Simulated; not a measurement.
Relaxed RuSi (CsCl type):

```
RuSi
1.0
    5.78688     0.00000     0.00000
    0.00000     2.89344     0.00000
    0.00000     0.00000     2.89344
Si Ru
2 2
Direct
  0.25000   0.50000   0.50000
  0.75000   0.50000   0.50000
  0.00000   0.00000   0.00000
  0.50000   0.00000   0.00000
```

A phonon eigenvector at X = (0.5, 0.0, 0.0) is frozen into this cell: atom i moves by Q times the vector below, so Q is the largest atomic displacement, in Å. The cell is held. (q is in reciprocal vectors of the primitive cell; the cell shown is doubled to hold the pattern.)

```tsv
atom	x	y	z
Ru3	1.000	0.000	0.000
Ru4	-1.000	0.000	0.000
```

Atoms not listed stay in place.

Computed with LDA (plane waves to 420 eV, PAW, scalar-relativistic). k mesh 8×16×16 (Γ-centred), Fermi-Dirac smearing 0.05 eV. Energies are smeared free energies. With partly filled bands, energies and forces of such displacements shift with the k mesh and the smearing. RuSi is run without spin polarisation. RuSi was relaxed with its symmetry unable to fall. This structure of RuSi comes from the Materials Project and wasn't matched to a measured cell, so whether it has been observed is unchecked; the measured ambient cells at hand have space group No. 198. The zero of ΔE is the undisplaced structure.

```json
[
 {"Q (Å)": "-0.180", "ΔE (meV/cell)": "881"},
 {"Q (Å)": "-0.120", "ΔE (meV/cell)": "385"},
 {"Q (Å)": "-0.060", "ΔE (meV/cell)": "97"},
 {"Q (Å)": "0.000", "ΔE (meV/cell)": "0"},
 {"Q (Å)": "0.060", "ΔE (meV/cell)": "97"},
 {"Q (Å)": "0.120", "ΔE (meV/cell)": "385"},
 {"Q (Å)": "0.180", "ΔE (meV/cell)": "881"}
]
```

### Question
Which DFPT wavenumber at X = (0.5, 0.0, 0.0) belongs to this mode?
(A) 491 cm⁻¹
(B) 268 cm⁻¹
(C) 116 cm⁻¹

### Answer
B, 268 cm⁻¹. The curvature of the scan gives 268 cm⁻¹

(A displaced cell: forces are minus the slopes of the energy, force constants its curvatures, and phonons follow from these.)
